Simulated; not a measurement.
ZrSe2 (CdI2 type, P-3m1), a = 3.797 Å, b = 3.797 Å, c = 6.262 Å, α = 90.00°, β = 90.00°, γ = 120.00°.

Relaxed with r²SCAN+D4. r²SCAN+D4 (plane waves, PAW) gives a gap of 0.70 eV.

Problem. What gap does HSE06 give on the same cell (PAW)?

Solution. 1.05 eV, 0.35 eV more. The hybrid was solved on a coarser mesh and at special points; its gap is the smallest among all of these.

```tsv
k	v1 r²SCAN+D4	c1 r²SCAN+D4	v1 HSE06	c1 HSE06
Γ	-0.01	1.41	…	…
A	-0.16	1.38	…	…
K	-1.76	2.12	-1.98	2.61
H	-2.03	2.18	…	…
M	-1.33	0.89	…	…
L	-0.99	0.70	-1.11	1.05
```

Problem. Top valence (v1) and lowest conduction level (c1) in eV from each method's valence maximum (which need not be a listed point): supply the withheld HSE06 values.

Solution. 
- H, v1 HSE06: -2.20
- H, c1 HSE06: 2.69
- A, v1 HSE06: -0.16
- A, c1 HSE06: 1.83
- M, v1 HSE06: -1.45
- M, c1 HSE06: 1.24
- Γ, v1 HSE06: 0.00
- Γ, c1 HSE06: 1.86

Cost on shared cores: the r²SCAN+D4 run (SCF on a 8×8×5 mesh, then bands and DOS) very roughly 50 core-seconds, the HSE06 run (SCF on 6×6×4, then a few points) very roughly 3 core-minutes; the tasks are unlike.

The cell was relaxed with r²SCAN+D4 under the symmetry of its start; phonons on a q-mesh show no instability. The run is not spin-polarised. Spin–orbit coupling is left out wherever it is not named.

Potentials: the later of the program's two PAW sets.
